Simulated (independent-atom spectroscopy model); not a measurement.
Model calculation of the angle-resolved photoelectron peak ratio of a uniform film on a substrate, with effective attenuation lengths from TPP-2M inelastic mean free paths (nominal band gaps) corrected for elastic scattering by the single-scattering albedo, Dirac-Hartree-Slater cross sections, magic-angle geometry in the dipole approximation. Angles are from the surface normal. Film Ti (4.5 g/cm³) on Al₂O₃ (3.95 g/cm³), photon energy 1486.7 eV, peaks Ti 2p3/2 (film) and O 1s (substrate).

Attenuation lengths: 1.83 nm for the film peak in the film, 1.71 nm for the substrate peak in the film and 2.06 nm in the substrate.

Question: The model is R = R∞·[1 − exp(−d/(L_f cos θ))]/exp(−d/(L_s cos θ)), with L_f and L_s the lengths of the film and substrate peaks in the film, and R∞ = 1.256 the ratio of the two bulk signals. How thick is the film?

```
emission angle (°)  film/substrate ratio
                 0                 0.339
                10                 0.345
                20                 0.364
                30                 0.400
                40                 0.461
                45                 0.508
                50                 0.570
                55                 0.656
```

Answer: d = 0.43 nm. At normal emission 1 − exp(−d/L_f) = 0.210 and exp(−d/L_s) = 0.777, which gives R ≈ 0.339.
